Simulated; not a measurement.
The relaxed structure here is a generated cell of Ni: the first start was made by placing the elements on the sites of a structure type, and the end was not matched to a known phase here, so it may be hypothetical. Known forms of Ni include space group No. 225.

One starting cell of Ni (a generated trial cell of Ni in the AFLOW prototype A_tI8_139_h (as in C)) was relaxed twice with the program (plane waves, PAW, scalar-relativistic): with r2SCAN at 500 eV and with PBE at 420 eV. The r2SCAN result:

Space group Pm-3m (No. 221); a = 2.305 Å, b = 2.305 Å, c = 2.305 Å, α = 90.00°, β = 90.00°, γ = 90.00°

```json
[
 {"atom": "Ni", "site": "1a", "symmetry": "m-3m", "x": "0.0000", "y": "0.0000", "z": "0.0000"}
]
```

```tsv
quantity	r2SCAN	PBE
space group	Pm-3m	Pm-3m
volume (Å³/atom)	12.25	___
a (Å)	2.305	___
gap (eV, no spin-orbit coupling)	0.00	___
spin order	ferromagnetic	___
net moment (μB/atom)	0.84	___
```

What does PBE give for the same quantities?


- volume (Å³/atom), PBE: 12.65
- a (Å), PBE: 2.330
- gap (eV, no spin-orbit coupling), PBE: 0.00
- spin order, PBE: ferromagnetic
- net moment (μB/atom), PBE: 0.57

Both levels end in the same structure; PBE's volume is 3.3 % larger. Neither column is exact.

Spin states reached: ferromagnetic; spin orders were not searched systematically. r2SCAN tends to overstate moments in metals.

The run could not lower the symmetry of its start; a shaken copy of this end point relaxes with r2SCAN to Fm-3m (No. 225), 0.79 eV/atom lower.

The program is a quantum-chemistry and plane-wave code.
